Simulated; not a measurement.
Ag:
```yaml
crystal:
  lattice:
    - [0.00000, 3.77133, 3.77133]
    - [3.77133, 0.00000, 3.77133]
    - [3.77133, 3.77133, 0.00000]
  atoms:
    - { symbol: Ag, position: [0.75000, 0.75000, 0.75000] }
    - { symbol: Ag, position: [0.50000, 0.50000, 0.50000] }
    - { symbol: Ag, position: [0.12500, 0.62500, 0.12500] }
    - { symbol: Ag, position: [0.12500, 0.12500, 0.12500] }
    - { symbol: Ag, position: [0.62500, 0.12500, 0.12500] }
    - { symbol: Ag, position: [0.12500, 0.12500, 0.62500] }
```

Relaxed with PBEsol. Special points in fractions of this cell's reciprocal vectors: Γ (0.000, 0.000, 0.000); X (0.500, 0.000, 0.500); U (0.625, 0.250, 0.625); K (0.375, 0.375, 0.750); L (0.500, 0.500, 0.500); W (0.500, 0.250, 0.750).

Problem. List the band energies nearest the Fermi level at these points for PBEsol with spin–orbit coupling (plane waves, PAW).

Solution. In eV from the Fermi level; about four levels below and three above (degenerate sets whole), none deeper than 8.9 eV; points with the same levels are listed once.

| k | below | above |
|---|---|---|
| Γ | -2.29 -2.29 -2.29 -2.29 | 0.27 0.27 1.74 1.74 |
| X | -2.82 -2.82 -2.82 -2.82 | 0.04 0.04 0.04 0.04 |
| U | -2.53 -2.53 -2.15 -2.15 | 0.38 0.38 0.56 0.56 |
| L | -2.93 -2.93 -2.33 -2.33 | 0.57 0.57 1.43 1.43 |
| W | -1.92 -1.92 -1.86 -1.86 | 3.31 3.31 3.31 3.31 |

Space group Fd-3m. The start of the workflow was typed in or built on a structure type; neither database checked (COD, Materials Project) lists it. It is not the phase usual at ambient conditions (space group No. 225). The cell was relaxed with PBEsol under the symmetry of its start. At this level the phase is dynamically unstable (imaginary phonons). No spin polarisation was allowed.

Potentials: the earlier of the program's two PAW sets. The files were generated under PBE; for other functionals the program regenerates the frozen cores, and for LDA and PBEsol the local potential too.
